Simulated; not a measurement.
Question: Y2C in space group R-3m (No. 166; Y on 6c, C on 3a) is relaxed with PBEsol in a plane-wave PAW code. What lattice parameters of the conventional cell result?

Answer: a = 3.561 Å, c = 18.280 Å.

Question: Give the free coordinates with the occupied sites.

Answer: In one choice of origin and axes:

| atom | site | symmetry | x | y | z |
|---|---|---|---|---|---|
| Y | 6c | 3m | 0.0000 | 0.0000 | 0.2602 |
| C | 3a | -3m | 0.0000 | 0.0000 | 0.0000 |

Question: Is it a metal or does it have a gap at this level?

Answer: No gap at this level.

The workflow started from a Materials Project entry (that database holds measured and hypothetical structures alike); the Crystallography Open Database files this formula in space group No. 166, but the cells were not matched. Its standing as an ambient phase is unchecked. The cell was relaxed with PBEsol under the symmetry of its start; whether a distortion lowers the energy is not shown. No spin polarisation was allowed. Spin–orbit coupling is left out wherever it is not named.

Potentials: the later of the program's two PAW sets.
